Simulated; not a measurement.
SiO₂ (P4_12_12), relaxed with LDA (plane waves, PAW): a = 9.776 Å, b = 9.776 Å, c = 9.773 Å, α = 90.00°, β = 90.00°, γ = 90.00°.

gap (eV): 5.63
ΔH_f (eV/atom): -2.74
electron conductivity mass (mₑ): 0.72

The same phase is relaxed and computed with r²SCAN in the same code. What are the cell and these values now?

a = 9.8110 Å, b = 9.8110 Å, c = 9.8109 Å, α = 90.00°, β = 90.00°, γ = 90.00°.

* **gap (eV)**: 6.40
* **ΔH_f (eV/atom)**: -2.80
* **electron conductivity mass (mₑ)**: 0.70

Not the usual ambient phase: SiO2, P4_12_12 (Pearson symbol tP36). All cells were relaxed under the symmetry of their starts (and spin orders); stability against distortions was not tested throughout.

Potentials: the later of the program's two PAW sets.

The program is a plane-wave DFT code.

Formation energies count from the lowest solids of the elements computed at the same level, not from gases.
